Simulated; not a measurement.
CaTiO₃:
```
CELL_PARAMETERS angstrom
      3.80371     0.00000     0.00000
      0.00000     3.80371     0.00000
      0.00000     0.00000     3.80371
ATOMIC_POSITIONS crystal
  Ca 0.50000 0.50000 0.50000
  Ti 0.00000 0.00000 0.00000
  O  0.00000 0.50000 0.00000
  O  0.50000 0.00000 0.00000
  O  0.00000 0.00000 0.50000
```

Relaxed with LDA.

Q: Decompose the optical modes at the zone centre into irreducible representations, and say which are infrared and Raman allowed.

A: Point group m-3m: Γ_opt = 3T1u + T2u. Infrared: T1u. Raman: none.

Q: Assign frequencies (DFPT, LDA in a plane-wave PAW code; without the LO–TO term).

A: T1u 148i, T2u 132, T1u 184, T1u 614 cm⁻¹.

Space group Pm-3m (cubic perovskite). The first step of the workflow began from a Materials Project structure, measured or hypothetical; the Crystallography Open Database files this formula in space group No. 221, but the cells were not matched. Whether it is the stable phase at ambient conditions was not checked. The cell was relaxed with LDA under the symmetry of its start. At this level the phase is dynamically unstable (imaginary phonons). The run is not spin-polarised.

Potentials: the later of the program's two PAW sets.
